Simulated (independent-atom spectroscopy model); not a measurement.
# X-ray reflectivity of LiF / La / In / Nb₂O₅ / SiO₂

Simulated: specular X-ray reflectivity by Parratt recursion with Névot-Croce roughness and Henke factors; no beam divergence or background; θ is the grazing angle of incidence, not 2θ. Photon energy 10000 eV; layers from the top.

```tsv
layer	density (g/cm³)	thickness (nm)	roughness of its top (nm)
LiF	2.25	14	0.19
La	5.43	1.73	0.22
In	6.32	17.4	0.52
Nb₂O₅	4.18	4.95	0.64
SiO₂	2.2	substrate	0.1
```

(θ (°), log₁₀ R): (0.070, 0.00), (0.090, 0.00), (0.110, 0.00), (0.130, -0.01), (0.150, -0.01), (0.170, -0.02), (0.190, -0.03), (0.210, -0.08), (0.230, -0.20), (0.250, -0.29), (0.270, -0.36), (0.290, -0.59), (0.310, -1.14), (0.330, -1.38), (0.350, -1.46), (0.370, -1.80), (0.390, -2.38), (0.410, -2.90), (0.430, -2.73), (0.450, -2.44), (0.470, -2.39), (0.490, -2.55), (0.510, -2.62), (0.530, -2.40), (0.550, -2.29), (0.570, -2.43), (0.590, -2.90), (0.610, -4.30), (0.630, -3.63), (0.650, -3.39), (0.670, -3.81), (0.690, -3.57), (0.710, -3.00), (0.730, -2.84), (0.750, -2.98), (0.770, -3.54), (0.790, -4.18), (0.810, -3.40), (0.830, -3.19), (0.850, -3.33), (0.870, -3.85), (0.890, -4.75), (0.910, -4.18), (0.930, -4.17), (0.950, -4.98), (0.970, -4.48), (0.990, -3.83), (1.010, -3.66), (1.030, -3.77), (1.050, -4.04), (1.070, -4.09), (1.090, -3.98), (1.110, -4.07), (1.130, -4.50), (1.150, -6.02), (1.170, -5.13), (1.190, -4.97), (1.210, -5.76), (1.230, -4.68), (1.250, -4.09)

The reflectivity stays below one half from 0.27° on. Away from its ends the grid shows 10 minima deeper than 0.02 in log₁₀ R, and log₁₀ R is -4.1 at 1.25°.
